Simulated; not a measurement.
Relaxed TiAl3 (D022 type, space group I4/mmm):

```
CELL_PARAMETERS angstrom
     -1.92294     1.92294     4.30997
      1.92294    -1.92294     4.30997
      1.92294     1.92294    -4.30997
ATOMIC_POSITIONS crystal
  Al 0.50000 0.50000 0.00000
  Al 0.75000 0.25000 0.50000
  Al 0.25000 0.75000 0.50000
  Ti 0.00000 0.00000 0.00000
```

Two-dimensional scan of atom 2 (Al, nearest neighbour Al at 2.719 Å; its periodic images, 3.85 Å or more away, move with it): u runs along (0.707, 0.707, 0.000), v along (0.000, 0.000, 1.000) (Cartesian). Cell and other atoms are fixed.

Method: PBE (plane waves to 420 eV, PAW, scalar-relativistic). k mesh 14×14×14 (Γ-centred), Fermi-Dirac smearing 0.05 eV. E stands for the smeared free energy. With partly filled bands, energies and forces of such displacements shift with the k mesh and the smearing. TiAl3 is run without spin polarisation. TiAl3 was relaxed with its symmetry unable to fall. The last digit holds for this mesh only.

Changes of ΔE (meV/cell) from the point u = 0.000 Å, v = 0.000 Å when one coordinate moves alone (two changes are said to add if the coupling is within 5 % of the smaller one, nearly so within 20 %):

```tsv
point	change
u = 0.000 Å, v = -0.410 Å	542.1
u = 0.000 Å, v = -0.273 Å	234.1
u = 0.000 Å, v = -0.137 Å	57.5
u = -0.410 Å, v = 0.000 Å	653.4
u = -0.273 Å, v = 0.000 Å	270.4
u = -0.137 Å, v = 0.000 Å	64.7
u = 0.137 Å, v = 0.000 Å	64.7
u = 0.273 Å, v = 0.000 Å	270.4
u = 0.410 Å, v = 0.000 Å	653.4
u = 0.000 Å, v = 0.137 Å	57.5
u = 0.000 Å, v = 0.273 Å	234.1
u = 0.000 Å, v = 0.410 Å	542.1
```

Question: Do the two effects add at u = -0.137 Å, v = -0.273 Å? Give the computed change.

Answer: The sum of the single changes is 64.7 + (234.1) = 298.8; the calculation gives 303.3, so the coupling contributes 4.5 (under 20 % of the smaller single change, nearly additive).

Question: What is the change at u = 0.137 Å, v = -0.410 Å, where both move, and how far is it from the sum?

Answer: The sum of the single changes is 64.7 + (542.1) = 606.8; the calculation gives 617.9, so the coupling contributes 11.1 (under 20 % of the smaller single change, nearly additive).

Question: What is the change at u = -0.410 Å, v = -0.137 Å, where both move, and how far is it from the sum?

Answer: The sum of the single changes is 653.4 + (57.5) = 710.9; the calculation gives 718.5, so the coupling contributes 7.6 (under 20 % of the smaller single change, nearly additive).

(For displaced atoms, the force is minus the slope of the energy, and its curvature is a force constant, which sets phonon frequencies.)
